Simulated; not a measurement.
**AlCrO4: which magnetic state is lowest?**

All numbers below come from DFT r2SCAN, scalar-relativistic, plane waves, PAW.

```
CELL_PARAMETERS angstrom
3.12074 -3.19575 0.00000
3.12074 3.19575 0.00000
0.00000 0.00000 2.90343
ATOMIC_POSITIONS crystal
Al 0.00000 0.00000 0.00000
Cr 0.50000 0.50000 0.50000
O 0.30246 0.69754 0.00000
O 0.80263 0.80263 0.50000
O 0.69754 0.30246 0.00000
O 0.19737 0.19737 0.50000
```

| Quantity | Value |
| --- | --- |
| plane-wave cutoff | 500 eV |
| Γ-centred k-mesh | 8×8×12 |
| occupation rule | Gaussian smearing, 0.1 eV |
| list of starting moments (μB, in atom order) | 0 3 1 0 1 0 |
| check for lower electronic states after the SCF | off |

All runs keep this geometry, which isn't relaxed for the lowest state (largest force there 0.764 eV/Å, pressure -13.3 GPa) and needn't be a stable compound; relaxing each order would shift the differences by some 25 meV/atom, going by the pressures and a bulk modulus of about 150 GPa. No Hubbard U is used, and semilocal functionals often make open-shell oxides metallic. r2SCAN tends to overstate moments in metals, so a weak moment here may be absent in the real material. Site moments are spin moments in atom-centred spheres that scale with the neighbour distance. The states are those that the runs reached from these starts; a lower one can exist. No antiferromagnetic start is among these.

```tsv
start	ends	energy above lowest (meV/atom)	site moments (μB)	gap on mesh (eV)	P (GPa)
no spin	non-magnetic	116	none over 0.05	metal	-17.3
ferromagnetic	ferromagnetic	0.00	Cr +1.43, O -0.17 (×4)	metal	-13.3
```

Cost: 2 runs of about 2.7 core-minutes in all, on Intel Xeon (Skylake/Cascade Lake) (shared hosts).